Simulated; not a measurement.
In3GeO2 and its competing phases

Computed with DFT PBE, scalar-relativistic, plane waves, PAW. All cells share a 420 eV cutoff and Γ-centred k meshes spaced at most about 0.3 Å⁻¹ (about 0.25 or finer for metals, 2π included). No spin polarisation.

Formation energies are uncorrected and refer to the elements' standard structures at the same level (O₂ as a molecule).

These are static total energies at zero pressure. In In3GeO2 P4mm an odd number of electrons in the primitive cell allows no gap without spin; a larger cell or a magnetic state could open one.

The competitors are the elements and 5 reference phases of this chemical system (from databases or known types: GeO2, In2Ge2O7, In2O3, In3Ge, InO2), relaxed at the same level; other known phases may be missing.

The candidate was reached from: random cell.

```xyz
6
Lattice="4.3262 0.0000 0.0000 0.0000 4.3262 0.0000 0.0000 0.0000 9.9077" Properties=species:S:1:pos:R:3 pbc="T T T"
In    2.1631    0.0000    8.5621
In    0.0000    2.1631    8.5621
In    0.0000    0.0000    2.3833
Ge    0.0000    0.0000    6.3347
O     0.0000    0.0000    4.6184
O     0.0000    0.0000    9.6330
```

Question: Is it stable, and against what?

Answer: Not stable. Its formation energy is -0.299 eV/atom. The lowest competing mixture at this composition is this:

```
phase     space group             source  share of atoms  ΔE_f (eV/atom)
   In               -            element          0.2778         -0.0017
   Ge               -            element          0.1667         -0.0032
In2O3  Ia-3 (No. 206)  Materials Project          0.5556          -1.556
```

The lowest database cells of In (-0.0017) and Ge (-0.0032) lie slightly below the reference, hence the non-zero entries.

The mixture lies at -0.866 eV/atom, and the candidate lies 0.57 eV/atom above it. The candidate matches no cell in the subsets of the Crystallography Open Database and the Materials Project at hand. A phase this far over the hull is unlikely to be made.
